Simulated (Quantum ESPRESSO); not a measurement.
# Electric field gradients in YI3

```xyz
8
Lattice="3.8095 2.1994 7.2096 -3.8095 2.1994 7.2096 0.0000 -4.3989 7.2096" Properties=species:S:1:pos:R:3 pbc="T T T"
Y      0.0000     0.0000    18.0217
Y      0.0000     0.0000     3.6070
I      2.6650     0.0010     9.0587
I     -2.6650    -0.0010    12.5700
I     -1.3334     2.3075     9.0587
I      1.3334    -2.3075    12.5700
I     -1.3316    -2.3085     9.0587
I      1.3316     2.3085    12.5700
```
The cell comes from the Materials Project (a computed structure). It is YI3 in R-3; whether this form has been observed was not checked. Stability against distortions was not tested. The run has no spin polarisation.

Convention: |Vzz| is the largest principal value, η_Q = (Vxx − Vyy)/Vzz, |C_Q| = |eQVzz/h|. Cores are frozen. Y, I had no test against all-electron runs. Spin–orbit coupling is left out, a limit on I.

Quadrupole moments taken as inputs (sizes, barn, from the tables of PySCF and pymatgen): ¹²⁷I 0.696.

What do the calculations give at each independent site (field gradients by the PAW reconstruction of the field gradient on a scalar-relativistic PBE ground state (a modified build of Quantum ESPRESSO, JTH datasets), 20 Ha, k-mesh 4×4×4 through Γ)?


| site | site symmetry | Vzz (10²¹ V/m²) | η_Q | ∣C_Q∣ (MHz) |
|---|---|---|---|---|
| Y (atoms 1, 2) | 3 | -0.23 | 0.00 | – |
| I (atoms 3, 4, 5, 6, 7, 8) | 1 | -16.98 | 0.17 | 286 (¹²⁷I) |
